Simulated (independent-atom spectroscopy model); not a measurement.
k-ratios are calculated against notional pure-element standards by Monte Carlo with 8000 tracks; absorption is included, secondary fluorescence is not, and H to Be give no line.

Question: At 15 keV and take-off angle 52.5° a compound of density 3.144 g/cm³ gives the k-ratios Sc Kα 0.302, Fe Kα 0.186, S Kα 0.463. It holds only these elements. What is its simplest formula?

Answer: The composition follows by iterating the matrix correction: Sc₂FeS₄, with mass fractions Sc 32.8 %, Fe 20.4 %, S 46.8 %. The matrix corrections, mass fraction over k-ratio, are Sc 1.09, Fe 1.10, S 1.01; the escaping fractions of the generated X-rays are Sc 0.93, Fe 0.97, S 0.89.

Run: 0.80 s of CPU time on 1 thread of Intel(R) Xeon(R) Processor @ 2.60GHz (shared host), peak memory 0.87 GiB. The time includes the standards where they had not yet been cached.
